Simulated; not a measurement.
SnC2S2N2: Sn-119 Mössbauer parameters

Cell: an entry of the Crystallography Open Database (COD) whose atoms were relaxed with PBE, the cell held.

Space group P-1 (No. 2); a = 4.8792, b = 5.6694, c = 10.1845 Å, α = 100.37°, β = 97.32°, γ = 93.22°.

```csv
site,Wyckoff,site symmetry,x,y,z
Sn,2i,1,0.6773,0.1912,0.2430
C3,2i,1,0.3103,0.6018,0.1253
C5,2i,1,0.2990,0.2495,0.5025
S7,2i,1,0.2357,0.8642,0.0934
S9,2i,1,0.1240,0.2809,0.6291
N11,2i,1,0.3540,0.4088,0.1475
N13,2i,1,0.4176,0.2233,0.4075
```

One atom of each set is listed.

Method: Kohn–Sham DFT, r2SCAN, plane waves and PAW, scalar-relativistic, 500 eV cutoff, Γ-centred 6×5×3 k-points, Fermi–Dirac smearing 0.02 eV.

Isomer shifts (against SnO₂) follow from the electron density at the nucleus, δ = α(ρ − ρ₀), with α = 0.093 mm s⁻¹ a₀³ and ρ₀ = 183072.84 a₀⁻³ from a line fitted to 8 measured compounds at this level of theory (rms miss 0.14 mm/s). ΔE_Q = ½eQV_zz(1 + η²/3)^½ with Q = -0.132 b for the 23.9 keV state.

Task: Give the isomer shift and quadrupole splitting of each Sn site.

Result: 

```
site  atoms                                                 first shell  ρ − ρ₀ (a₀⁻³)  δ (mm/s)  ΔE_Q (mm/s)     η
  Sn      2  2 N at 2.21–2.28 Å, 1 S at 2.85 Å; also 2 S at 3.09–3.32 Å           39.0      3.62         1.22  0.13
```

The shift of Sn is typical of Sn(II), and the large splitting points to a stereochemically active lone pair.

The largest force is 0.7 eV/Å, so the atoms aren't at the calculated equilibrium and relaxing them would move these values. Without spin–orbit coupling (the program notes it for Sn) the gradients can shift by some per cent, and by up to a factor of two, as the program warns. With these PAW files V_zz is typically within 2 to 3 % of all-electron values, but misses above 10 % occur on Sn. Shifts outside the range of the fitted compounds (-0.5 to 3.2 mm/s for Sn) are extrapolations.

The run behind this (14 atoms in its input) needed 1.8 min (wall time) on one thread of Arm Neoverse V2, with a peak memory of 1.3 GiB. Command: `dft run input.yaml --threads 1 --pin off --max-ram 3072MiB --backend cpu --events-out ev --progress --plain --runs-dir out`. The host was shared with other jobs. The program was a development build.
